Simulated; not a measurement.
SiGe (wurtzite, P6_3mc), PBEsol in a plane-wave PAW code, all energies at zero smearing, with the estimated change up to a 700 eV cutoff added, with one set of potentials and settings (totals compare only within such a set). Cell of 4 atoms (2 Si, 2 Ge): -9749.878 eV.

```tsv
element	reference phase	E (eV/atom)
Si	Fd-3m, 2 atoms in the cell	-621.4938
Ge	Fd-3m, 2 atoms in the cell	-4253.5039
```

Formation energy per atom, worked out: (-9749.878 − 2×(-621.4938) − 2×(-4253.5039))/4 = 0.029 eV/atom (3 kJ per mol of atoms), at 0 K, without zero-point energy or fitted corrections.

The first step of the workflow began from a Materials Project structure, measured or hypothetical; the Crystallography Open Database copy checked does not list it. Whether it is the stable phase at ambient conditions was not checked. Symmetry was held in the PBEsol relaxation; of distortions, only those at the zone centre were tested. The references are the lowest solids computed at this level, not always the standard phases.

Potentials: the earlier of the program's two PAW sets. The files were generated under PBE; for other functionals the program regenerates the frozen cores, and for LDA and PBEsol the local potential too.
